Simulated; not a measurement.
Ti$_{2}$AlC (P6_3/mmc), relaxed with PBEsol (plane waves, PAW): a = b = 3.0376 Å, c = 13.6322 Å, α = β = 90.00°, γ = 120.00°.

| Item | Value |
|---|---|
| ΔH_f (eV/atom) | -0.75 |
| B₀ by P(V) fit (GPa) | 145 |
| K_Hill (GPa) | 145 |
| G_Hill (GPa) | 120 |
| highest Γ mode, no LO–TO term (cm⁻¹) | 664 |
| Θ_D (K) | 741 |

Question: The same phase is relaxed and computed with r²SCAN in the same code. What are the cell and these values now?

Answer: a = 3.055 Å, b = 3.055 Å, c = 13.711 Å, α = 90.00°, β = 90.00°, γ = 120.00°.

ΔH_f (eV/atom): -0.79
B₀ by P(V) fit (GPa): 146
K_Hill (GPa): 146
G_Hill (GPa): 123
highest Γ mode, no LO–TO term (cm⁻¹): 649
Θ_D (K): 754

Standing as an ambient phase not checked: Ti2AlC, P6_3/mmc (Ti on 4f, Al on 2d, C on 2a). All cells were relaxed under the symmetry of their starts (and spin orders); stability against distortions was not tested throughout. Rows with no word on spin ran without spin polarisation.

Potentials: the later of the program's two PAW sets.

The program is a plane-wave DFT code.

Formation energies count from the lowest solids of the elements computed at the same level, not from gases.
